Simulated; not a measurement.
## InSe and its competing phases

These are results of an electronic-structure code, DFT PBE, scalar-relativistic, plane waves, PAW, not measurements. No spin polarisation.

Formation energies are uncorrected and refer to the elements' standard structures at the same level.

All energies are static (0 K, no zero-point motion). Weakly bound directions are ill-defined at this level, which has no dispersion term (P6_3/mmc), and this can change margins and order among such cells. In Fm-3m an odd number of electrons in the primitive cell allows no gap without spin; a larger cell or a magnetic state could open one. The reference form of Se is held partly by dispersion forces, which this level lacks.

The competitors are the elements and 5 reference phases of this chemical system (from databases or known types: In2Se3, In3Se, In6Se7, InSe, InSe2), relaxed at the same level; some compounds that the Crystallography Open Database lists (In9Se14) aren't among them, so the margin is a lower bound.

The candidate was reached from: TmP type (Fm-3m).

```cif
data_structure
_symmetry_space_group_name_H-M 'P 1'
_symmetry_Int_Tables_number 1
_cell_length_a 4.1868
_cell_length_b 4.1868
_cell_length_c 4.1868
_cell_angle_alpha 60.000
_cell_angle_beta 60.000
_cell_angle_gamma 60.000
_cell_volume 51.90
loop_
_atom_site_label
_atom_site_type_symbol
_atom_site_fract_x
_atom_site_fract_y
_atom_site_fract_z
_atom_site_occupancy
In1 In 0.00000 0.00000 0.00000 1
Se1 Se 0.50000 0.50000 0.50000 1
```

Problem. Where does it stand against these competitors?

Solution. Not the lowest form: another structure of the same formula lies lower. Its formation energy is -0.437 eV/atom. The lowest competing phase at this composition is this:

| phase | space group | source | share of atoms | ΔE_f (eV/atom) |
| --- | --- | --- | --- | --- |
| InSe | P6_3/mmc (No. 194) | COD | 1.0000 | -0.526 |

The candidate lies 89 meV/atom above this phase (88 meV/atom from unrounded values). Its margin to the true hull is at least that. The candidate matches no cell in the subsets of the Crystallography Open Database and the Materials Project at hand. It is metastable at best. Checks: no imaginary mode at Γ (other wave vectors untested). It has the rock salt type.
